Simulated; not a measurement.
Ti2Ga:
```yaml
crystal:
  lattice:
    - [4.53035, 0.00000, 0.00000]
    - [-2.26518, 3.92340, 0.00000]
    - [0.00000, 0.00000, 5.46948]
  atoms:
    - { symbol: Ti, position: [0.66667, 0.33333, 0.25000] }
    - { symbol: Ti, position: [0.33333, 0.66667, 0.75000] }
    - { symbol: Ti, position: [0.00000, 0.00000, 0.00000] }
    - { symbol: Ti, position: [0.00000, 0.00000, 0.50000] }
    - { symbol: Ga, position: [0.66667, 0.33333, 0.75000] }
    - { symbol: Ga, position: [0.33333, 0.66667, 0.25000] }
```

Relaxed with PBE. Special points in fractions of this cell's reciprocal vectors: Γ (0.000, 0.000, 0.000); M (0.500, 0.000, 0.000); K (0.333, 0.333, 0.000); A (0.000, 0.000, 0.500); L (0.500, 0.000, 0.500); H (0.333, 0.333, 0.500).

### Question
List the band energies nearest the Fermi level at these points for PBE (plane waves, PAW).

### Answer
In eV from the Fermi level; about four levels below and three above (degenerate sets whole), none deeper than 8.9 eV; points with the same levels are listed once.

```csv
k,below,above
Γ,-0.85 -0.85 -0.56 -0.56,1.43 1.43 1.74
M,-1.13 -1.11 -0.30 -0.10,0.09 0.68 0.87
K,-1.34 -1.34 -1.16 -0.39,0.02 0.02 0.21
A,-0.37 -0.37 -0.37 -0.37,1.26 1.26 2.26 2.26 2.26 2.26
L,-0.21 -0.21 -0.10 -0.10,0.71 0.71 1.24 1.24
H,-2.68 -2.68 -1.15 -1.15,0.00 0.00 0.02 0.02
```

Space group P6_3/mmc. The first step of the workflow began from a Materials Project structure, measured or hypothetical; the Crystallography Open Database files this formula in space group No. 194, but the cells were not matched. Its standing as an ambient phase is unchecked. Symmetry was held in the PBE relaxation; its stability against distortions is not shown here. No spin polarisation was allowed. Scalar-relativistic: spin–orbit coupling is off unless named, which matters more the heavier the elements.

Potentials: the earlier of the program's two PAW sets.
